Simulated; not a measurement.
BiIO:
```
CELL_PARAMETERS angstrom
      3.99358     0.00000     0.00000
      0.00000     3.99358     0.00000
      0.00000     0.00000     9.35930
ATOMIC_POSITIONS crystal
  Bi 0.00000 0.50000 0.86975
  Bi 0.50000 0.00000 0.13025
  I  0.50000 0.00000 0.67210
  I  0.00000 0.50000 0.32790
  O  0.00000 0.00000 0.00000
  O  0.50000 0.50000 0.00000
```

Relaxed with r²SCAN+D4.

Map the valence electron density (e/Å³), cut off at 2 on the plane through (0.000, 0.500, 0.870) spanned by u = [1, 0, 0] and v = [0, 0, 1] in lattice vectors, from r²SCAN+D4 in a plane-wave PAW code.

x is the fraction of u, y of v (the angle between them is 90°; rows are the nearest grid lines); atoms in the plane: Bi at (0.00, 0.00), I at (0.00, 0.46), O at (0.50, 0.13).
```
|@@@@%-.       .-%@@@@|
|@@@@=:.       .:=@@@@|
|@@%=:.         .:=%@@|
|...               ...|
|                     |
|                     |
|                     |
|                     |
|                     |
|..                 ..|
|:::..           ..:::|
|@@#=-..       ..-=#@@|
|@@@@+-.       .-+@@@@|
|@@@@=-.       .-=@@@@|
|@@@+-:.       .:-+@@@|
|--::..         ..::--|
|                     |
|                     |
|       ..:::..       |
|     .:=@@@@@=:.     |
|... ..-@@@@@@@-.. ...|
|@@%=:::=#@@@#=:::=%@@|
|@@@@=:.:-===-:.:=@@@@|
|@@@@%-.       .-%@@@@|
```
Scale: ten equal steps from 0.012 (start of ' ') to 2.00 (end of '@'), in the order ' .:-=+*#%@'; x runs from 0.000 to 1.00, y from 0.000 (bottom) to 1.00 (top).

The density is the valence pseudo-density with augmentation charge, so density and ELF within about 1 Å of a nucleus are not all-electron values.

Space group P4/nmm. The first step of the workflow began from a Materials Project structure, measured or hypothetical; the Crystallography Open Database files this formula in space group No. 129, but the cells were not matched. Its standing as an ambient phase is unchecked. The cell was relaxed with r²SCAN+D4 under the symmetry of its start; whether a distortion lowers the energy is not shown. Spin–orbit coupling is left out wherever it is not named.

Potentials: the later of the program's two PAW sets.
